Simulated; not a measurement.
hypothetical CeO$_{2}$ (CdI2 type)

```
CeO2
1.0
    3.60166     0.00000     0.00000
   -1.80083     3.11913     0.00000
    0.00000     0.00000     4.52302
Ce O
1 2
Direct
  0.00000   0.00000   0.00000
  0.33333   0.66667   0.20033
  0.66667   0.33333   0.79967
```

This relaxed cell (volume V₀) is scaled evenly in all directions, its shape held. The atoms relax within the cell's symmetry.

Computed with PBE-D3(BJ) (plane waves to 420 eV, PAW, scalar-relativistic). k mesh 11×11×7 (Γ-centred), Fermi-Dirac smearing 0.05 eV. E stands for the smeared free energy. CeO2 is run without spin polarisation. CeO2 was placed on the CdI2 prototype; in this space group it isn't among the measured cells at hand, so it is a hypothetical phase, unless it forms under other conditions; the measured ambient cells at hand have space group No. 225. CeO2 was relaxed with its symmetry unable to fall. The PAW data are the program's earlier set. The f-shell state is unchecked: a lower one may exist. ΔE is measured from the relaxed starting cell.

| V/V₀ | ΔE (kJ/mol of atoms) |
|---|---|
| 0.940 | 1.76 |
| 0.952 | 1.11 |
| 0.964 | [?] |
| 0.976 | 0.27 |
| 0.988 | 0.07 |
| 1.000 | 0.00 |
| 1.012 | 0.06 |
| 1.024 | [?] |
| 1.036 | [?] |
| 1.048 | 0.95 |
| 1.060 | [?] |

Q: Fill in the missing entries.

A: 
- 0.964, ΔE (kJ/mol of atoms): 0.61
- 1.024, ΔE (kJ/mol of atoms): 0.25
- 1.036, ΔE (kJ/mol of atoms): 0.55
- 1.060, ΔE (kJ/mol of atoms): 1.46

(A scan under strain: stresses follow from slopes of the energy per volume, elastic moduli from its curvatures.)
